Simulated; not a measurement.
BaTiO3 (cubic perovskite), relaxed with r²SCAN (plane waves, PAW): a = 3.994 Å, b = 3.994 Å, c = 3.994 Å, α = 90.00°, β = 90.00°, γ = 90.00°.

| Item | Result |
|---|---|
| gap (eV) | 2.17 |
| ΔH_f (eV/atom) | -3.37 |
| B₀ by P(V) fit (GPa) | 181 |
| K_Hill (GPa) | 181 |
| G_Hill (GPa) | 119 |
| ε∞ | 6.04 |
| highest Γ mode, no LO–TO term (cm⁻¹) | 473 |
| Θ_D (K) | 624 |

Task: The same phase is relaxed and computed with LDA in the same code. What are the cell and these values now?

Result: a = b = c = 3.9346 Å, α = β = γ = 90.00°.

- gap (eV) = 1.83
- ΔH_f (eV/atom) = -3.33
- B₀ by P(V) fit (GPa) = 195
- K_Hill (GPa) = 196
- G_Hill (GPa) = 125
- ε∞ = 6.72
- highest Γ mode, no LO–TO term (cm⁻¹) = 480
- Θ_D (K) = 636

Not the usual ambient phase: BaTiO3, cubic perovskite. Unstable at this level: BaTiO3, cubic perovskite with r²SCAN; BaTiO3, cubic perovskite with LDA. All cells were relaxed under the symmetry of their starts (and spin orders); stability against distortions was not tested throughout. Rows with no word on spin ran without spin polarisation. Scalar-relativistic: spin–orbit coupling is off unless named, which matters more the heavier the elements.

Potentials: the later of the program's two PAW sets.

The program is a plane-wave DFT code.

Formation energies count from the lowest solids of the elements computed at the same level, not from gases.
